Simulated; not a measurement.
An input for a plane-wave PAW code:

```yaml
crystal:
  lattice:
    - [1.8439426356, 1.0646007771, 6.6942154117]
    - [-1.8439426356, 1.0646007771, 6.6942154117]
    - [0.0, -2.1292015541, 6.6942154117]
  atoms:
    - { symbol: Tl, position: [0.5, 0.5, 0.5] }
    - { symbol: Cm, position: [0.0, 0.0, 0.0], spin: 7.12 }
    - { symbol: O, position: [0.2667, 0.2667, 0.2667] }
    - { symbol: O, position: [0.7333, 0.7333, 0.7333] }
basis:
  ecutwfc: 420
  ecutrho_ratio: 4
kpoints:
  mp_grid: { grid: [6, 6, 6] }
hamiltonian:
  xc: pbesol
scf:
  occupations: { method: gaussian, width: 0.05 }
  lower_state_search: "off"
output:
  forces: true
  stress: true
  eigenvalues: true
  populations: true
magnetization:
  spin_polarized: true
relax:
  f_tol: 0.04
  max_steps: 40
  cell: { stress_tol: 0.4, fix: [volume] }
checkpoint:
  read: start.run
```

The folder start.run holds the converged state of an earlier run on the same cell; the run starts from that state's density and uses only the symmetry operations that the state has.

The structure was built from a prototype; whether the compound forms in it isn't claimed.

Before reading the output: what should come out?

Energy lowered by 95.9 meV/atom, pressure -7.3 GPa, gap on the mesh 0.02 eV (close to the smearing width), site spin moments Cm 6.33 μB (PBEsol, scalar-relativistic).

Output, machine lines left out:

```
Pseudopotentials: kind: paw
Pseudopotential: Tl, paw, valence charge 13, recommended cutoff 420 eV (normal), Tl.paw
Pseudopotential: Cm, paw, valence charge 18, recommended cutoff 420 eV (normal), Cm.paw
Pseudopotential: O, paw, valence charge 6, recommended cutoff 420 eV (normal), O.paw
Crystal: 4 atoms, lattice volume = 78.847 Å³
Basis set: ecut = 420 eV, 1547 PW (Γ), FFT grids on a1−a3, a2−a3, a3, exchange–correlation on 50×50×96 points (8 copies of the dense FFT grid, shifted against one another)
Bands: 31, of which v1, the nominal top of the filled ones, is band 22 counted from 1 (21 counted from 0)
Symmetry: 12 space group operations
Space group: R-3m (ITA 166), of the structure as read, at distance tolerance 4.3e-5 Å
Magnetic group: BNS 166.97 (UNI 1327), of the structure as read, at distance tolerance 4.3e-5 Å
k-points: 32 of 216
Initial density: read from a saved state, or passed on in memory by an earlier SCF of this step, an earlier step, the calling program or the single point that the run made first
Starting moments: Σ|m| = 7.12 μB on 1 of 4 sites; this step starts from the density that it was given
Initial wavefunctions: pseudopotential atomic-orbital guess
Functional: x = pbesol(κ = 0.804, μ = 0.12346), c = pbesol(β = 0.046)
iter 1 solved again at ethr=1.58e-8 eV; its pass at ethr=3.10e-3 eV (dr2=6.81e-6 eV) is discarded
```

SCF trace (energy estimate counted from the last row; the run made several SCF loops, for ionic steps, more bands or searches for a lower state, numbered loop.iteration):
| iteration | ΔE (eV) | density residual (eV) | M (μB) |
| --- | --- | --- | --- |
| 1.1 | 0.383 | 6.64e-10 | 7.000 |
| 1.2 | 0.383 | 5.94e-10 | 7.000 |
| 2.1 | -0.030 | 1.11e-1 | 7.000 |
| 2.2 | -0.007 | 4.84e-2 | 7.000 |
| 2.3 | 0.008 | 3.57e-3 | 7.000 |
| 2.4 | 0.009 | 3.27e-4 | 7.000 |
| 2.5 | 0.009 | 1.37e-5 | 7.000 |
| 2.6 | 0.009 | 1.41e-6 | 7.000 |
| 2.7 | 0.009 | 4.61e-7 | 7.000 |
| 2.8 | 0.009 | 1.70e-8 | 7.000 |
| 2.9 | 0.009 | 9.72e-10 | 7.000 |
| 3.1 | 4.6e-04 | 2.67e-3 | 6.996 |
| 3.2 | 3.7e-04 | 1.07e-3 | 6.997 |
| … | … | … | … |
| 4.1 | 5.0e-06 | 2.49e-7 | 6.998 |
| 4.2 | 4.0e-06 | 1.17e-7 | 6.998 |
| 4.3 | 0.000 | 4.11e-9 | 6.998 |
| 4.4 | 0.000 | 7.21e-10 | 6.998 |

```
SCF converged after 4 iterations
Magnetization: 6.9981 μB (24.9991 up, 18.0009 down)
Absolute magnetization: 6.9984 μB (∫|ρ↑−ρ↓|, with the PAW one-centre terms)
Per-site moments (μB) at R_I (Å): [(0.01826, 1.27526), (6.32590, 0.99022), (0.02624, 0.99022), (0.02624, 0.99022)]
Free energy (F): -28414.357762 eV
E sigma→0 (E₀):  -28414.357613 eV
Entropy (-TS):   -0.000298 eV (-0.074 meV/atom)
Fermi energy:    10.269258 eV
--- Per-component energies (eV) ---
  E_band       = -12.420654
  E_kinetic    = 1032.972110
  E_local      = -3780.086502  (includes V_loc(G=0)·N_el)
  E_nonlocal   = 1202.273057
  E_hartree    = 1437.364913
  E_xc         = -548.542801
  E_vxc        = -519.611280  (∫ρ·V_xc dr)
  E_paw        = -24027.168942  (= ΣΔE_a)
  E_vpaw       = -822.702955  (= ΣTr[D̂ρ^β])
  E_aug_tail   = 0.004740  (compensation charges beyond the density's cutoff)
  E_ewald      = -3731.534519
  E_core_change = 0.360479  (= ΣΔE_core)
  E_smearing   = -0.000298  (= −TS)
--- Forces (eV/Å), atoms counted from 1 ---
  atom   1  Tl     0.00000000     0.00000000     0.00000000
  atom   2  Cm     0.00000000     0.00000000     0.00000000
  atom   3  O      0.00000000     0.00000000    -0.01684105
  atom   4  O      0.00000000     0.00000000     0.01684105
--- Stress (GPa, compression-positive) ---
       -7.260770       0.000000       0.000000
        0.000000      -7.260770       0.000000
        0.000000       0.000000      -7.294040
  P = ⅓ Tr σ = -7.2719 GPa (-72.719 kbar)
--- Band table (eV; the first three rows and the last of 64) ---
  k-point 0 ↑: bands = ["-40.2409", "-10.9019", "-9.9252", "-9.9252", "-7.2001", "-5.8745", "-1.4527", "-1.4527", "-1.4244", "-1.1849", "-1.1849", "2.4955", "6.4087", "6.4087", "6.6036", "6.8626", "7.1264", "7.1264", "8.5433", "8.7489", "8.7489", "9.0039", "9.7966", "10.1663", "10.1663", "12.6804", "13.8924", "14.6572", "14.6572", "15.7639", "17.8622"]
  k-point 1 ↑: bands = ["-40.2339", "-10.7963", "-10.3931", "-9.9765", "-6.7148", "-6.0728", "-1.4797", "-1.3843", "-1.3569", "-1.2211", "-1.1943", "2.8558", "6.2685", "6.3842", "6.5369", "7.0188", "7.1898", "7.6180", "8.5953", "8.7363", "8.8076", "8.9997", "9.7334", "9.9178", "9.9361", "12.6061", "13.9121", "14.7572", "15.0897", "15.2794", "15.8657"]
  k-point 2 ↑: bands = ["-40.2199", "-11.1032", "-10.5046", "-10.0770", "-6.6965", "-5.8087", "-1.5405", "-1.2937", "-1.2479", "-1.2275", "-1.2081", "3.8508", "5.7638", "6.7610", "6.9463", "7.2724", "7.3219", "7.7686", "8.6834", "8.7093", "8.8504", "8.8886", "8.9864", "9.7401", "9.8616", "11.7456", "13.1886", "13.8492", "15.4560", "15.5790", "16.7445"]
  k-point 31 ↓: bands = ["-36.5903", "-9.0000", "-7.2669", "-7.2669", "-7.0897", "-5.1200", "-1.4434", "-1.4434", "-1.4149", "-1.1782", "-1.1782", "2.6599", "6.0991", "6.6060", "6.6060", "7.9783", "7.9783", "8.4525", "10.9716", "12.1473", "12.5546", "12.5546", "12.9308", "13.3353", "13.3353", "13.3789", "15.6277", "15.6277", "16.4133", "17.9514", "17.9514"]
--- Relaxed structure (3 steps of the walk, 3 accepted, 1 SCFs on fresh bases) ---
  F+E_penalty+E_count = -28414.35776215 eV   max|allowed force component| = 1.684e-2 eV/Å   (the final SCF, on the basis selected at the relaxed cell)
  cell:  # Å, volume = 78.8470 Å³
    - [1.83584, 1.05992, 6.75343]
    - [-1.83584, 1.05992, 6.75343]
    - [0.00000, -2.11985, 6.75343]
  atoms:
    - { symbol: Tl, position: [0.50000, 0.50000, 0.50000] }
    - { symbol: Cm, position: [0.00000, 0.00000, 0.00000] }
    - { symbol: O, position: [0.27774, 0.27774, 0.27774] }
    - { symbol: O, position: [0.72226, 0.72226, 0.72226] }
--- Löwdin populations: 4 sites ---
  site symbol       q [e]    m [muB]
     0     Tl     12.6140     0.0543
     1     Cm     17.1735     6.8694
     2      O      6.5596     0.0307
     3      O      6.5596     0.0307
```

It took about 16 core-seconds on a shared host.

Total energies depend on the potentials used, so only differences within one code and one set of settings carry meaning.

Semilocal functionals without a U place occupied f levels too high and empty ones too low, so gaps that touch them come out too small. For elements this heavy, spin–orbit coupling would shift levels and gaps; it isn't included here. Site moments are of spin, integrated over atomic spheres. A gap on the mesh alone may be smaller, or close, between its points. No antiparallel order was tried. The k-mesh is coarse, so small energy differences aren't converged.
